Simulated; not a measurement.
SiB₃ and its competing phases

Theory: DFT PBE, scalar-relativistic, plane waves, PAW. All cells share a 420 eV cutoff and Γ-centred k meshes spaced at most about 0.3 Å⁻¹ (about 0.25 or finer for metals, 2π included). No spin polarisation.

Formation energies are uncorrected and refer to the elements' standard structures at the same level.

Temperature and zero-point effects are left out. No dispersion correction is applied, so the spacing and binding between layers, chains or molecules are poorly described (Cmmm), and this can change margins and order among such cells.

The competitors are the elements and 2 reference phases of this chemical system (from databases or known types: SiB3, SiB6), relaxed at the same level; other known phases may be missing.

The candidate was reached from: Fe3Ni type (Cmmm).

```
CELL_PARAMETERS angstrom
1.45689 -3.11107 0.00000
1.45689 3.11107 0.00000
0.00000 0.00000 4.75297
ATOMIC_POSITIONS crystal
Si 0.00000 0.00000 0.00000
B 0.50000 0.50000 0.67234
B 0.00000 0.00000 0.50000
B 0.50000 0.50000 0.32766
```

Problem. Where does it stand against these competitors?

Solution. Not the lowest form: another structure of the same formula lies lower. Its formation energy is 0.796 eV/atom. The lowest competing phase at this composition is this:

```csv
phase,space group,source,share of atoms,ΔE_f (eV/atom)
SiB3,Imma (No. 74),Materials Project,1.0000,-0.040
```

The candidate lies 0.84 eV/atom above this phase. The candidate matches no cell in the subsets of the Crystallography Open Database and the Materials Project at hand. The margin is far too high for a likely synthesis. It holds B–B chains (shortest 1.64 Å).
